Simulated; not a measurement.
Input and command of a calculation (plane waves; scalar-relativistic PAW potentials unless the input names others):

```yaml
crystal:
  lattice:
    - [5.7729201317, 0.0, 0.0]
    - [-2.8864600659, 4.9994954881, 0.0]
    - [0.0, 0.0, 5.8581744302]
  atoms:
    - { symbol: Cs, position: [0.3333333333, 0.6666666667, 0.2832974603] }
    - { symbol: Cs, position: [0.6666666667, 0.3333333333, 0.7167025397] }
    - { symbol: Pt, position: [0.0, 0.0, 0.0] }
    - { symbol: Si, position: [0.0, 0.0, 0.3897070783] }
    - { symbol: Si, position: [0.0, 0.0, 0.6102929217] }
basis:
  ecutwfc: 420
kpoints:
  mp_grid: { grid: [9, 9, 6] }
hamiltonian:
  xc: pbe
  hubbard: { sites: [{ species: Pt, l: d, u_eff: 6.0 }], double_counting: fll }
scf:
  occupations: { method: gaussian, width: 0.01 }
output:
  forces: true
  eigenvalues: true
  stress: true
```

```bash
dft run input.yaml --threads 1 --pin off --max-ram 1331MiB --backend cpu --events-out ev --progress --plain --runs-dir out
```

Abridged log:
```
Basis set: ecut = 420 eV, 3319 PW (Γ), exchange–correlation on 80×80×80 points (8 copies of the dense FFT grid, shifted against one another)
Bands: 27, of which v1, the nominal top of the filled ones, is band 22 counted from 1 (21 counted from 0)
Symmetry: 12 space group operations
k-points: 62 of 486
SCF iter   1: F=—  HF=-25121.177436 eV  |F-HF|=—  |Δ(HF+E_count)|=         —  Δρ=1.06e-1  dr2=3.65e1  ethr=3.10e-3  ⟨swp⟩=8.2  Hψ=9617  notcnv=0
SCF iter   2: F=—  HF=-25114.304781 eV  |F-HF|=—  |Δ(HF+E_count)|=    6.87e0  Δρ=3.66e-2  dr2=3.49e0  ethr=3.10e-3  ⟨swp⟩=4.0  Hψ=4832  notcnv=0  defer=62
SCF iter   3: F=—  HF=-25113.785931 eV  |F-HF|=—  |Δ(HF+E_count)|=   5.19e-1  Δρ=1.41e-2  dr2=6.10e-1  ethr=3.10e-3  ⟨swp⟩=2.6  Hψ=3526  notcnv=0  defer=62
SCF iter   4: F=—  HF=-25113.736229 eV  |F-HF|=—  |Δ(HF+E_count)|=   4.97e-2  Δρ=3.48e-3  dr2=4.08e-2  ethr=1.39e-3  ⟨swp⟩=3.0  Hψ=2927  notcnv=0  defer=62
SCF iter   5: F=—  HF=-25113.750759 eV  |F-HF|=—  |Δ(HF+E_count)|=   1.45e-2  Δρ=1.04e-3  dr2=6.20e-3  ethr=9.28e-5  ⟨swp⟩=3.8  Hψ=3028  notcnv=0  defer=62
SCF iter   6: F=—  HF=-25113.757435 eV  |F-HF|=—  |Δ(HF+E_count)|=   6.68e-3  Δρ=3.46e-4  dr2=3.42e-4  ethr=1.41e-5  ⟨swp⟩=3.9  Hψ=3157  notcnv=0  defer=62
SCF iter   7: F=—  HF=-25113.758513 eV  |F-HF|=—  |Δ(HF+E_count)|=   1.08e-3  Δρ=8.85e-5  dr2=2.24e-5  ethr=7.77e-7  ⟨swp⟩=3.6  Hψ=3168  notcnv=0  defer=63
SCF iter   8: F=—  HF=-25113.758601 eV  |F-HF|=—  |Δ(HF+E_count)|=   8.74e-5  Δρ=1.64e-5  dr2=5.91e-7  ethr=5.09e-8  ⟨swp⟩=2.3  Hψ=3051  notcnv=0  defer=62
SCF iter   9: F=-25113.758605 eV  HF=-25113.758605 eV  |F-HF|=2.57e-8  |Δ(HF+E_count)|=   4.40e-6  Δρ=5.43e-6  dr2=7.61e-8  ethr=2.27e-10  ⟨swp⟩=15.3  Hψ=10920  notcnv=0
SCF 1 converged in 9 iterations: F = -25113.758605 eV  dr2 = 7.61e-8
SCF converged after 9 iterations
Free energy (F): -25113.758605 eV
Harris-Foulkes:  -25113.758605 eV  (|F-HF|=2.57e-8)
Internal energy: -25113.758605 eV  (E = F + TS)
E sigma→0 (E₀):  -25113.758605 eV
Fermi energy:    7.588370 eV
--- Forces (eV/Å), atoms counted from 1 ---
  atom   1  Cs     0.00000000     0.00000000    -0.49888774
  atom   2  Cs     0.00000000     0.00000000     0.49888774
  atom   3  Pt     0.00000000     0.00000000     0.00000000
  atom   4  Si     0.00000000     0.00000000   -79.30596376
  atom   5  Si     0.00000000     0.00000000    79.30596376
--- Stress (GPa, compression-positive) ---
        2.555300       0.000000       0.000000
        0.000000       2.555300       0.000000
        0.000000       0.000000     106.565795
  P = ⅓ Tr σ = 37.2255 GPa (372.255 kbar)
Occupation matrices written to <dir>
```

Apart from outputs and empty bands, the input differs from a reference run on usual settings in hamiltonian.hubbard: not typed → {"sites": [{"species": "Pt", "l": "d", "u_eff": 6.0}], "double_counting": "fll"}. The reference, at the same geometry (not necessarily relaxed), gave pressure 36.97 GPa, largest force 79.435 eV/Å, gap on the mesh 0.19 eV. This run converged in 9 SCF iterations (reference: 8) with an energy at zero smearing 306 meV/atom above the reference's (the Hamiltonian itself differs), pressure 37.23 GPa, largest force 79.306 eV/Å, gap on the mesh 0.16 eV.

Time and hardware: of two timed runs behind this (inputs of 5 atoms), the shorter took 23 s of wall time and the longer 32 s, on one thread (processor not recorded). Among them: PBE single point, 23 s. The program was a development build.
